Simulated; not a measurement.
Relaxed hypothetical TaGe2 (fluorite):

```xyz
3
Lattice="0.0000 3.1369 3.1369 3.1369 0.0000 3.1369 3.1369 3.1369 0.0000" Properties=species:S:1:pos:R:3 pbc="T T T"
Ta     0.0000     0.0000     0.0000
Ge     1.5685     1.5685     1.5685
Ge     4.7054     4.7054     4.7054
```

Two-dimensional scan of atom 1 (Ta, nearest neighbour Ge at 2.717 Å; its periodic images, 4.4 Å or more away, move with it): u runs along (1.000, 0.000, 0.000), v along (0.000, 1.000, 0.000) (Cartesian). Cell and other atoms are fixed.

All values below come from PBE (plane waves to 420 eV, PAW, scalar-relativistic). k mesh 10×10×10 (Γ-centred), Fermi-Dirac smearing 0.05 eV. E stands for the smeared free energy. Stress and pressure are positive under compression. Points where atoms come too close for the PAW data are left out (x in tables, blank in figures). With partly filled bands, energies and forces of such displacements shift with the k mesh and the smearing. On this mesh the relaxed cell isn't quite at rest: it carries a pressure of -0.1 GPa (compression positive) at the zero of the scan. Spin-orbit coupling is left out, though Ta is heavy. TaGe2 is run without spin polarisation. TaGe2 was placed on the fluorite prototype; in this space group it isn't among the measured cells at hand, so it is a hypothetical phase, unless it forms under other conditions. TaGe2 was relaxed with its symmetry unable to fall. ΔE is measured from the undisplaced structure. Axes are in Å.

ΔE (meV/cell), with u across and v down:

```
v \ u   -0.680  -0.340  0.000  0.340  0.680
------  ------  ------  -----  -----  -----
-0.680       x    2281   1160   2281      x
-0.340    2281     753    281    753   2281
0.000     1160     281      0    281   1160
0.340     2281     753    281    753   2281
0.680        x    2281   1160   2281      x
```

P (GPa), with u across and v down:

| v \ u | -0.680 | -0.340 | 0.000 | 0.340 | 0.680 |
|---|---|---|---|---|---|
| -0.680 | x | 22.8 | 15.2 | 22.8 | x |
| -0.340 | 22.8 | 9.3 | 4.1 | 9.3 | 22.8 |
| 0.000 | 15.2 | 4.1 | -0.1 | 4.1 | 15.2 |
| 0.340 | 22.8 | 9.3 | 4.1 | 9.3 | 22.8 |
| 0.680 | x | 22.8 | 15.2 | 22.8 | x |

Derived quantities:

- Lowest place on the grid: u = 0.000 Å, v = 0.000 Å (0 meV/cell)

(A displaced cell: forces are minus the slopes of the energy, force constants its curvatures, and phonons follow from these.)
